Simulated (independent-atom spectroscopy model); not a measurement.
Photoelectron survey of Cs₂S₃

Material: Cs₂S₃, density 3.514 g/cm³ (from a cell in the Crystallography Open Database). Peak areas are calculated for a homogeneous solid (computed cross sections, dipole angular factors, TPP-2M paths, tabulated binding energies of the elements, no chemical shifts). The TPP-2M gap parameter is set to 0, which shortens the paths if the solid is an insulator. At this photon energy non-dipole terms are ignored and TPP-2M is extrapolated. Listed are full shells bound by more than 14 eV, with kinetic energy above 150 eV and area above 1 % of the strongest (a doublet is listed only if both partners pass the cuts on binding and kinetic energy, and then whole if its stronger partner passes 1 %); Auger lines and the 2s levels of N, O and F are left out, and shallow levels are bands in real solids.

Conditions: photon energy 9251.7 eV, 90° between source and analyser.

```
binding energy (eV)  assignment  relative intensity
               77.5    Cs 4d5/2                 1.4
               79.8    Cs 4d3/2                 1.0
              161.3    Cs 4p3/2                 6.0
              172.4    Cs 4p1/2                 3.5
              230.9        S 2s                 3.5
              232.3       Cs 4s                 5.3
              726.6    Cs 3d5/2                 7.3
              740.5    Cs 3d3/2                 5.4
             1003.0    Cs 3p3/2                27.6
             1071.0    Cs 3p1/2                15.9
             1211.0       Cs 3s                21.2
             2472.0        S 1s                41.1
             5012.0    Cs 2p3/2               100.0
             5359.0    Cs 2p1/2                54.5
             5714.0       Cs 2s                49.5
```

**Question.** How do the shares of the listed intensity compare with the atomic fractions?

**Answer.** Cs: 87.0 % of the intensity, 40.0 % of the atoms; S: 13.0 % of the intensity, 60.0 % of the atoms. Subshell cross sections and mean free paths differ from peak to peak.
